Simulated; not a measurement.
Question: NaCuSe in space group P4/nmm (No. 129; Na on 2c, Cu on 2b, Se on 2c) is relaxed with plane-wave PAW r²SCAN. What lattice parameters of the conventional cell result?

Answer: a = 4.053 Å, c = 6.824 Å.

Question: Give the free coordinates with the occupied sites.

Answer: In one choice of origin and axes:

```csv
atom,site,symmetry,x,y,z
Na,2c,4mm,0.5000,0.0000,0.1620
Cu,2b,-4m2,0.5000,0.5000,0.5000
Se,2c,4mm,0.0000,0.5000,0.2772
```

Question: Is it a metal or does it have a gap at this level?

Answer: A gap of 0.57 eV, direct.

The first step of the workflow began from a Materials Project structure, measured or hypothetical; the Crystallography Open Database files this formula in space group No. 129, but the cells were not matched. Its standing as an ambient phase is unchecked. Symmetry was held in the r²SCAN relaxation; its stability against distortions is not shown here. The run is not spin-polarised. Spin–orbit coupling is left out wherever it is not named.

Potentials: the later of the program's two PAW sets.
